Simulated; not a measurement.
ZnIn2O4 in space group I-4 (No. 82; In on 2b, In on 2d, Zn on 2a, O on 8g) at seven volumes, r²SCAN in a plane-wave PAW code, shape and atoms relaxed at each. One row is withheld.

```tsv
V (Å³/atom)	P (GPa)	gap on the k-mesh (eV)
14.429	6.93	1.25
14.905	4.45	1.28
15.381	?	?
15.856	-0.01	1.28
16.332	-2.07	1.26
16.808	-3.98	1.23
17.283	-5.72	1.19
```

Question: Fit the shown pressures and predict the withheld one.

Answer: P = (3/2)B₀(x^(7/2) − x^(5/2))[1 + (3/4)(B′ − 4)(x − 1)] with x = (V₀/V)^(2/3). Least squares on the six rows gives V₀ = 15.849 Å³/atom, B₀ = 70.4 GPa, B′ = 1.26. At V = 15.381, x = 1.0202 and P = 2.15 GPa. The run itself gave 2.12 GPa.

Question: Do the same for the gap.

Answer: A parabola in y = ln(V/V₀) gives E_g = 1.28 + (-0.4)y + (-8)y² eV; at y = -0.0300 that is 1.29 eV. The run gave 1.29 eV.

A made-up cell: these elements were put on the sites of a structure type; neither database checked (COD, Materials Project) lists it. Whether it is the stable phase at ambient conditions was not checked. The cell was relaxed with r²SCAN under the symmetry of its start; whether a distortion lowers the energy is not shown. Scalar-relativistic: spin–orbit coupling is off unless named, which matters more the heavier the elements.

Potentials: the earlier of the program's two PAW sets. The files were generated under PBE; for other functionals the program regenerates the frozen cores, and for LDA and PBEsol the local potential too.
